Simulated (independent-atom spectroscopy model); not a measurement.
# X-ray reflectivity of Ag / SiO₂

Model calculation of the specular X-ray reflectivity by Parratt recursion with Névot-Croce roughness and Henke factors; no beam divergence or background; θ is the grazing angle of incidence, not 2θ. Photon energy 8047.8 eV; layers from the top.

| layer | density (g/cm³) | thickness (nm) | roughness of its top (nm) |
| --- | --- | --- | --- |
| Ag | 10.3 | 12.3 | 0.31 |
| SiO₂ | 2.2 | substrate | 0.16 |

(θ (°), log₁₀ R): (0.100, -0.02), (0.150, -0.03), (0.200, -0.04), (0.250, -0.06), (0.300, -0.08), (0.350, -0.12), (0.400, -0.19), (0.450, -0.36), (0.500, -0.78), (0.550, -1.75), (0.600, -1.67), (0.650, -1.38), (0.700, -1.45), (0.750, -1.76), (0.800, -2.41), (0.850, -3.15), (0.900, -2.42), (0.950, -2.17), (1.000, -2.17), (1.050, -2.38), (1.100, -2.84), (1.150, -3.87), (1.200, -3.39), (1.250, -2.88), (1.300, -2.73), (1.350, -2.78), (1.400, -3.03), (1.450, -3.58), (1.500, -4.90), (1.550, -3.76), (1.600, -3.32), (1.650, -3.20), (1.700, -3.26), (1.750, -3.52), (1.800, -4.11), (1.850, -5.83), (1.900, -4.16), (1.950, -3.73), (2.000, -3.60), (2.050, -3.67), (2.100, -3.92), (2.150, -4.50), (2.200, -7.48), (2.250, -4.55), (2.300, -4.11), (2.350, -3.97), (2.400, -4.02), (2.450, -4.26), (2.500, -4.80), (2.550, -6.56), (2.600, -4.94), (2.650, -4.46), (2.700, -4.31), (2.750, -4.34), (2.800, -4.56), (2.850, -5.04), (2.900, -6.16), (2.950, -5.30), (3.000, -4.81), (3.050, -4.63)

The reflectivity stays below one half from 0.45° on. Away from its ends the grid shows 8 minima deeper than 0.02 in log₁₀ R, and log₁₀ R is -4.6 at 3.05°.
